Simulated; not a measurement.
BeSe (zinc blende), conventional cell a = b = c = 5.1618 Å, α = β = γ = 90.00°. The calculation uses the primitive cell of 2 atoms, to which meshes and values per cell refer.

Grid over V/V₀ and (c/a)/(c/a)₀, subscript 0 meaning the relaxed cell; the conventional c axis lies along z; no internal relaxation.

The numbers are results of r2SCAN (plane waves to 500 eV, PAW, scalar-relativistic), not measurements. k mesh 11×11×11 (Γ-centred), Fermi-Dirac smearing 0.05 eV. E stands for the smeared free energy. Stress and pressure are positive under compression. BeSe was relaxed with its symmetry unable to fall. The zero of ΔE is the relaxed starting cell.

ΔE (meV/atom), with V/V₀ across and (c/a)/(c/a)₀ down:

| (c/a)/(c/a)₀ \ V/V₀ | 0.960 | 0.973 | 0.987 | 1.000 | 1.013 | 1.027 | 1.040 |
|---|---|---|---|---|---|---|---|
| 0.960 | 12.0 | 7.8 | 5.4 | 4.7 | 5.4 | 7.6 | 11.1 |
| 0.973 | 9.4 | 5.3 | 2.9 | 2.1 | 2.8 | 5.0 | 8.5 |
| 0.987 | 7.9 | 3.7 | 1.3 | 0.5 | 1.3 | 3.4 | 6.9 |
| 1.000 | 7.4 | 3.2 | 0.8 | 0.0 | 0.7 | 2.9 | 6.4 |
| 1.013 | 7.9 | 3.7 | 1.3 | 0.5 | 1.3 | 3.4 | 6.9 |
| 1.027 | 9.4 | 5.3 | 2.9 | 2.1 | 2.8 | 5.0 | 8.5 |
| 1.040 | 12.1 | 7.9 | 5.5 | 4.8 | 5.5 | 7.7 | 11.2 |

σzz (GPa), with V/V₀ across and (c/a)/(c/a)₀ down:

| (c/a)/(c/a)₀ \ V/V₀ | 0.960 | 0.973 | 0.987 | 1.000 | 1.013 | 1.027 | 1.040 |
|---|---|---|---|---|---|---|---|
| 0.960 | 5.65 | 4.38 | 3.19 | 2.08 | 1.03 | 0.05 | -0.88 |
| 0.973 | 4.98 | 3.71 | 2.53 | 1.42 | 0.38 | -0.60 | -1.52 |
| 0.987 | 4.27 | 3.01 | 1.83 | 0.73 | -0.31 | -1.28 | -2.19 |
| 1.000 | 3.53 | 2.28 | 1.11 | 0.01 | -1.02 | -1.99 | -2.89 |
| 1.013 | 2.76 | 1.52 | 0.35 | -0.74 | -1.76 | -2.72 | -3.61 |
| 1.027 | 1.96 | 0.72 | -0.43 | -1.51 | -2.53 | -3.47 | -4.36 |
| 1.040 | 1.13 | -0.09 | -1.24 | -2.31 | -3.32 | -4.26 | -5.13 |

Summary:

| Quantity | Value |
|---|---|
| Shear modulus C′ = (C11 − C12)/2 (fit, atoms clamped) | 41 GPa |
| Lowest place on the grid | V/V₀ = 1.000, (c/a)/(c/a)₀ = 1.000 (0.0 meV/atom) |
| Highest place on the grid | V/V₀ = 0.960, (c/a)/(c/a)₀ = 1.040 (12.1 meV/atom) |

The 49 points together took about 5 core-minutes (a rough figure).

(A scan under strain: stresses follow from slopes of the energy per volume, elastic moduli from its curvatures.)
